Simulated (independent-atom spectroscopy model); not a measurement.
## X-ray reflectivity of TiSi₂ / SiO₂ / GaP / Be / SiC

Simulated: specular X-ray reflectivity by Parratt recursion with Névot-Croce roughness and Henke factors; no beam divergence or background; θ is the grazing angle of incidence, not 2θ. Photon energy 8047.8 eV; layers from the top.

| layer | density (g/cm³) | thickness (nm) | roughness of its top (nm) |
| --- | --- | --- | --- |
| TiSi₂ | 3.52 | 3.75 | 0.32 |
| SiO₂ | 2.17 | 11.6 | 0.69 |
| GaP | 4.11 | 30.5 | 0.39 |
| Be | 1.78 | 1.99 | 0.66 |
| SiC | 3.21 | substrate | 0.66 |

```tsv
θ (°)	log₁₀ R
0.07	-0.01
0.09	-0.01
0.11	-0.02
0.13	-0.02
0.15	-0.03
0.17	-0.03
0.19	-0.04
0.21	-0.06
0.23	-0.08
0.25	-0.15
0.27	-0.57
0.29	-0.53
0.31	-0.77
0.33	-1.17
0.35	-0.87
0.37	-0.96
0.39	-1.52
0.41	-1.77
0.43	-1.50
0.45	-1.76
0.47	-3.22
0.49	-2.13
0.51	-1.80
0.53	-2.03
0.55	-2.57
0.57	-2.04
0.59	-1.76
0.61	-1.85
0.63	-2.29
0.65	-2.65
0.67	-2.25
0.69	-2.17
0.71	-2.49
0.73	-3.70
0.75	-3.07
0.77	-2.63
0.79	-2.79
0.81	-3.68
0.83	-3.19
0.85	-2.64
0.87	-2.58
0.89	-2.88
0.91	-3.58
0.93	-3.24
0.95	-2.90
0.97	-2.96
0.99	-3.46
1.01	-5.96
1.03	-3.68
1.05	-3.48
1.07	-3.91
1.09	-5.27
1.11	-3.62
1.13	-3.31
1.15	-3.39
1.17	-3.88
1.19	-4.37
1.21	-3.73
1.23	-3.55
1.25	-3.77
```

The reflectivity stays below one half from 0.27° on. Away from its ends the grid shows 12 minima deeper than 0.02 in log₁₀ R, and log₁₀ R is -3.8 at 1.25°.
